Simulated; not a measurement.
GaGeTe:
```xyz
6
Lattice="2.0350 1.1749 12.0017 -2.0350 1.1749 12.0017 0.0000 -2.3498 12.0017" Properties=species:S:1:pos:R:3 pbc="T T T"
Ga     0.0000     0.0000     9.1691
Ga     0.0000     0.0000    26.8362
Ge     0.0000     0.0000    11.6032
Ge     0.0000     0.0000    24.4021
Te     0.0000     0.0000     4.0893
Te     0.0000     0.0000    31.9160
```

Relaxed with r²SCAN. Special points in fractions of this cell's reciprocal vectors: Γ (0.000, 0.000, 0.000); T (0.500, 0.500, 0.500); H2 (0.827, 0.173, 0.500); H0 (0.500, -0.173, 0.173); L (0.500, 0.000, 0.000); S0 (0.337, -0.337, 0.000); S2 (0.663, 0.000, 0.337); F (0.500, 0.000, 0.500).

List the band energies nearest the valence-band maximum at these points for DFT-r²SCAN with PAW potentials.

In eV from the valence-band maximum; about four levels below and three above (degenerate sets whole), none deeper than 8.9 eV; points with the same levels are listed once.

```tsv
k	below	above
Γ	-1.18 -1.18 -0.97 -0.66 -0.66	0.74 1.63 1.98
T	-1.25 -1.25 -0.64 -0.64 0.00	0.60 1.24 1.97
H2	-2.84 -2.63 -2.43 -2.21	1.78 1.96 2.95
L	-2.80 -2.64 -1.97 -1.80	1.24 1.40 1.56
S0	-2.78 -2.70 -2.42 -2.22	1.77 1.96 3.12
F	-2.62 -2.53 -2.02 -1.59	0.83 1.44 1.53
```

Space group R-3m. The first step of the workflow began from a Materials Project structure, measured or hypothetical; the Crystallography Open Database copy checked does not list it. Its standing as an ambient phase is unchecked. The r²SCAN relaxation kept the symmetry of its start; its stability against distortions is not shown here. A crystal of weakly bound layers computed without a dispersion correction: the cell and the soft elastic constants depend strongly on that. Spin–orbit coupling is left out wherever it is not named.

Potentials: the earlier of the program's two PAW sets. The files were generated under PBE; for other functionals the program regenerates the frozen cores, and for LDA and PBEsol the local potential too.
